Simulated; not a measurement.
According to LDA (plane waves, PAW), Li in the hcp (Mg type) structure (P6_3/mmc) relaxes to a = 2.991 Å, c = 4.895 Å. Li has 12 nearest neighbours from 2.99 Å (anticuboctahedral).

Electronic character: metallic (no gap).

The bulk modulus is 15.0 GPa. The relaxed-ion elastic constants in GPa are C11 = 23.2, C12 = 14.2, C13 = 7.4, C33 = 30.8, C44 = 5.2. The elastic constants imply a Debye temperature near 388 K. The highest mode at Γ lies at 329 cm^-1.

The workflow started from a Materials Project entry (that database holds measured and hypothetical structures alike); the Crystallography Open Database files this formula in space group No. 194, but the cells were not matched. It is not the phase usual at ambient conditions (space group No. 229). The cell was relaxed with LDA under the symmetry of its start; of distortions, only those at the zone centre were tested. As this level gives no gap, shear constants depend on the k-mesh and smearing (Fermi–Dirac, 0.1 eV here). As this level gives no gap, phonon frequencies hold no LO–TO term and depend on the k-mesh and smearing (Fermi–Dirac, 0.1 eV here). Axis ratios of metals converge slowly with the k-mesh, so a and c are less sure than the volume.

Potentials: the earlier of the program's two PAW sets. The files were generated under PBE; for other functionals the program regenerates the frozen cores, and for LDA and PBEsol the local potential too.
